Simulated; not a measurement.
# Gate dielectrics: permittivity against gap

A comparison from first-principles data. At a fixed gate capacitance, leakage is set by how thick the film may be and how fast states decay in it.

The yardstick is α-quartz SiO2. Target: an equivalent oxide thickness (EOT) of 0.8 nm, defined with 3.9 for SiO2. Assumed for all rows: a barrier of 0.3 times the gap and a tunnelling mass of 0.4 mₑ.

### Data

Methods, by column: gap: HSE06, on its own or a semilocal cell; ε₀, ε∞: r²SCAN, linear response, mean over directions (which differ by under 30 %). Cells of the HSE06 gaps: the r²SCAN cell for HfSiO4, β-Si3N4; its own cell for α-cristobalite SiO2, LiTaO3, α-quartz SiO2.

Working rules: thickness t = EOT × ε₀/3.9; decay constant k = 5.123 nm⁻¹ × √(m φ/eV); attenuation 2kt/ln 10 = 0.8686 k t decades.

```csv
crystal,E_g (eV),ε₀ (static),ε∞,thickness (nm),decay constant (1/nm),attenuation (decades)
HfSiO4 (I4₁/amd),7.24,11.6,3.71,2.379,4.775,9.87
α-cristobalite SiO2,7.40,3.92,2.20,0.8041,4.828,3.37
β-Si3N4,5.77,7.70,4.00,1.579,4.263,5.85
LiTaO3 (R3c),5.40,37.8,4.63,7.754,4.124,27.8
"α-quartz SiO2, reference",7.69,4.47,2.38,0.9169,4.921,3.92
```

Spin–orbit coupling is left out unless named; in separate runs it moves the gap by LiTaO3 −0.12 eV (r²SCAN); it moves the gap of HfSiO4 by under 0.05 eV.

### Worked example

Worked for HfSiO4:

- t = 0.8 × 11.6/3.9 = 2.379 nm
- k = 5.123 × √(0.4 × 0.3 × 7.24) = 4.775 1/nm
- attenuation: 0.8686 × 4.775 × 2.379 = 9.87 decades

Arithmetic for α-quartz SiO2:

1. t = 0.8 × 4.47/3.9 = 0.9169 nm
2. k = 5.123 × √(0.4 × 0.3 × 7.69) = 4.921 1/nm
3. attenuation: 0.8686 × 4.921 × 0.9169 = 3.92 decades

### Result

In order of attenuation, highest first: LiTaO3 (27.8 ± 2.6), HfSiO4 (9.87 ± 0.93), β-Si3N4 (5.85 ± 0.55), α-quartz SiO2 (3.92 ± 0.37), α-cristobalite SiO2 (3.37 ± 0.32). The ± follows from allowances picked for this note (gap 10 %, ε₀ 8 %), carried to first order and added in quadrature; ≈ joins neighbours closer than their two ± added in quadrature. 3 of the 4 others clearly beat the reference on this figure.

### Caveats

Real barriers are band offsets to the channel, which are not computed here, and gate films are mostly amorphous or polycrystalline. Soft polar modes that raise ε₀ also scatter channel carriers. HSE06 gaps come from coarse meshes and special points. Where several phases of a formula are at hand, those over 0.1 eV/atom above the lowest were not drawn (by r²SCAN where it compared them, else by the largest value; a layered or molecular lowest phase counts only with a dispersion term); other phases could lie lower still. Crystals of Pb, Bi, Tl or Hg, those whose gap spin–orbit coupling moves by over 0.3 eV, and those of Te, I or Sb with no such test at hand were not drawn. The rows are a sample and no shortlist: familiar crystals first, some related and some not, whatever their agreement with measurement; tables with many equal figures were not kept. Limits of the draw: gap over 3.5 eV, ε₀ under 150; for ε, a gap over 0.5 eV at its level, values under 300, no layered crystals; no unfamiliar magnets, and cubic perovskites only if shown or known to be stable. As a rule kept out of such tables: 4f compounds, open-shell compounds run without a Hubbard term, cells found unstable in the tests at hand, cells close to a higher symmetry, and runs set to a pressure or over 12 % in volume from the crystal's fullest run.
